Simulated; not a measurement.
## Run, O

Input file of the program:

```yaml
crystal:
  lattice:
    - [-1.12875144, 1.15188639, 3.57829928]
    - [2.43388818, 0.01897504, 2.43800328]
    - [0.03241781, 2.37652088, -0.01344377]
  atoms:
    - { symbol: O, position: [0.040495, 0.040002, 0.97519] }
    - { symbol: O, position: [0.012073, 0.546946, 0.523669] }
    - { symbol: O, position: [0.519818, 0.239365, 0.761352] }
    - { symbol: O, position: [0.529487, 0.680967, 0.235178] }
kpoints:
  mp_grid: { grid: [5, 6, 8], shift: [0.0, 0.5, 0.5] }
magnetization:
  spin_polarized: false
scf:
  occupations: { method: fermi_dirac }
  lower_state_search: "off"
  max_iter: 200
hamiltonian:
  pseudopotentials: { kind: paw }
  xc: r2scan
basis:
  ecutwfc: 500
  fft_grid_basis: typed
output:
  forces: true
  stress: true
  eigenvalues: true
  bader: true
  populations: true
  elf: true
  write_potential: true
  volumetric_format: npy
  dos:
    e_range: [-12, 8]
    de: 0.05
    projected: { site_lists: { O: [O] } }
  write_density: true
checkpoint:
  read: saved_state
```

Launched with:

```sh
dft run input.yaml --threads 1 --pin off --max-ram 2560MiB --backend cpu --events-out ev --progress --plain --runs-dir out
```

The run starts from an earlier solution of this cell. 

Parts of the output:

```
SCF iter   1: F=-2252.2937 eV  Δρ=2.59e-3  dr2=1.55e-4  dr2_τ=1.16e-2
SCF iter   2: F=-2252.2937 eV  Δρ=1.83e-3  dr2=5.77e-4  dr2_τ=1.50e-4  recentre
SCF iter   3: F=-2252.2938 eV  Δρ=1.98e-3  dr2=4.86e-4  dr2_τ=2.02e-4
SCF iter   4: F=-2252.2942 eV  Δρ=7.93e-4  dr2=1.73e-5  dr2_τ=4.18e-5
SCF iter   5: F=-2252.2941 eV  Δρ=5.82e-4  dr2=6.82e-5  dr2_τ=1.58e-5  recentre
SCF iter   6: F=-2252.2942 eV  Δρ=1.75e-4  dr2=7.30e-7  dr2_τ=2.16e-6
SCF iter   7: F=-2252.2942 eV  Δρ=3.08e-5  dr2=1.40e-7  dr2_τ=2.42e-8
SCF iter   8: F=-2252.2942 eV  Δρ=9.29e-5  dr2=2.69e-6  dr2_τ=2.21e-7  recentre
SCF iter   9: F=-2252.2942 eV  Δρ=1.00e-5  dr2=8.97e-9  dr2_τ=9.47e-10
Free energy (F): -2252.2942 eV
Harris-Foulkes:  -2252.2942 eV  (|F-HF|=2.58e-10)
Internal energy: -2252.1893 eV  (E = F + TS)
E sigma→0 (E₀):  -2252.2417 eV
Entropy (-TS):   -0.1049 eV (-26.218 meV/atom)
Fermi energy:    7.2113 eV
--- Forces (eV/Å), atoms counted from 1 ---
  atom   1  O     -0.7353    -0.5527    -0.2241
  atom   2  O     -0.4233     0.5790    -0.8803
  atom   3  O      1.0524     0.3119     1.0029
  atom   4  O      0.1062    -0.3381     0.1016
--- Stress (GPa, compression-positive) ---
       23.6330       4.9777      -0.1651
        4.9777      26.6557      -4.0384
       -0.1651      -4.0384      23.6647
  P = ⅓ Tr σ = 24.6511 GPa (246.511 kbar)
--- Löwdin populations: 4 sites ---
  site symbol       q [e]
     0      O      6.0045
     1      O      5.9924
     2      O      5.9999
     3      O      5.9592
  spilling = 0.0018 (of n_electrons = 24.0000)
--- Bader charges: 4 sites ---
  site symbol  charge [e]  shift [e]
     0      O     -0.0136     0.0000
     1      O     -0.0024     0.0000
     2      O     -0.0095     0.0000
     3      O      0.0255     0.0000
```

Origin: a known structure type with other elements, at an estimated volume, so it need not be a known compound. Caveats: many states at the Fermi level without spin polarisation, so a magnetic state may lie lower; the k mesh is coarse if the cell is a metal; atoms or cell far from equilibrium.

The run behind this (4 atoms in its input) took 61 s of wall time on one thread (processor not recorded). The program was a development build.
